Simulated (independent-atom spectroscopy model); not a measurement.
Simulated ion backscattering from a thin film (Rutherford cross sections with L'Ecuyer screening, mean atomic weights, no energy loss or resonances); ideal resolution, and atoms about as light as the ion give no peak. Conditions: 3 MeV ⁷Li ions, scattering angle 120°.

Task: Which composition gives this spectrum?

| energy (keV) | relative intensity |
| --- | --- |
| 2296 | 41.1 |
| 2628 | 100.0 |

In this model the signal per atom, relative to the largest, is 0.274 for the peak at 2296, 1.00 for the peak at 2628.

A. TbSe₂
B. TbSe
C. Tb₂Se₃
D. Tb₂Se

Result: C. Assignments: 2296 Se, 2628 Tb. Intensity over signal per atom gives Se 41.1/0.274 ≈ 150, Tb 100.0/1.00 ≈ 100, in the ratio 3 : 2.
